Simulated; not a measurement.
**Sensitivity of the gradients in MgNb4VO12 to the input**

Cell: a computed structure from the Materials Project (it need not be an observed phase), taken as it stands.

```
Mg Nb V O
1.0
     5.28174    0.00000    0.00000
    -0.00877    5.65412    0.00000
    -0.10326   -0.59091    7.74662
Mg Nb V O
1 4 1 12
Direct
  0.49963 0.86972 0.29525
  0.00308 0.00197 0.02018
  0.50112 0.45120 0.49498
  0.00809 0.99007 0.51713
  0.50467 0.48279 0.99047
  0.00081 0.59716 0.70753
  0.28701 0.76015 0.56034
  0.13072 0.96608 0.27590
  0.30154 0.17638 0.98510
  0.17492 0.29218 0.58284
  0.79329 0.25783 0.06752
  0.40977 0.49722 0.26725
  0.63817 0.46154 0.76083
  0.19812 0.65344 0.94354
  0.78440 0.67396 0.47827
  0.69308 0.76799 0.08224
  0.91315 0.95750 0.76831
  0.67031 0.13941 0.44361
```

Atom numbers follow the list; atoms alike are taken as one site, whose name carries the number of the first.

Reference run. Computed with an electronic-structure code: DFT, PBE, plane waves and PAW, scalar-relativistic, collinear spin, 420 eV cutoff, Γ-centred 6×6×5 k-points, Fermi–Dirac smearing 0.05 eV. Start moments as typed (μB): 3 on each V, none on the rest.

Q: The input is changed as follows: `scf.n_extra_bands`: not typed → 1; `scf.occupations.width`: 0.05 → not typed; `scf.occupations.method`: fermi_dirac → tetrahedron. What happens to V_zz (10²¹ V/m²) and η?

A: 

```csv
site,atom,V_zz reference,η reference,V_zz changed,η changed
Mg,1,2.07,0.42,2.07,0.42
Nb2,2,2.85,0.99,2.89,0.96
Nb3,3,-6.10,0.15,-6.13,0.16
Nb4,4,-5.01,0.89,-5.07,0.91
Nb5,5,5.94,0.32,5.97,0.31
V,6,1.95,0.44,2.15,0.42
O7,7,-3.98,0.15,-4.00,0.15
O13,13,-2.25,0.29,-2.23,0.27
O14,14,-3.11,0.56,-3.11,0.55
O15,15,-3.65,0.23,-3.63,0.24
O17,17,-2.85,0.23,-2.84,0.23
O18,18,2.53,0.98,2.56,0.96
```

The largest change of V_zz is on V, from 1.95 to 2.15. In per cent, |V_zz| changes by 0 on Mg, 0 to +1 on Nb, -1 to +1 on O (all sites that start above 2). The table leaves out 6 of the 18 sites, with |V_zz| up to 3.04; their tensors move by 0.03 at most along any direction. The statements above cover all sites. SCF iterations: 17 and 19. New warnings: band table not solved further, moment headroom below auto, stability check not made, tetrahedron derivatives may miss energy slope.

On the reference run: At this cell the PBE pressure is -5 GPa, so with PBE the cell would shrink if it were relaxed. The entry's cell may itself be off. The largest force is 0.5 eV/Å, so the atoms aren't at the calculated equilibrium and relaxing them would move these values. The run finds no gap above 0.1 eV (a metal, or nearly one), so the gradients can move by 10 % or more with the k-mesh. Without spin–orbit coupling (the program notes it for Nb) the gradients can shift by some per cent, and by up to a factor of two, as the program warns. Semilocal functionals can leave a metal where correlation in the d or f shell opens a gap in the real compound, and that would change the values at and beside Nb and V. All moments are parallel here, as the start or the cell imposes; many such compounds order antiparallel, where fields and spin densities carried over to other atoms largely cancel. The magnetic order is the one that the run reached from its start moments, not necessarily the measured one.

Of two timed runs behind this (inputs of 18 atoms), the shorter took 5.5 min of wall time and the longer 6.7 min, on 2 threads of Intel Xeon Platinum 8259CL (Skylake/Cascade Lake). Launch command: `dft run input.yaml --threads 2 --pin off --max-ram 5120MiB --backend cpu --events-out ev --progress --plain --runs-dir out`. The hosts were shared, so the times are rough. The program was a development build.
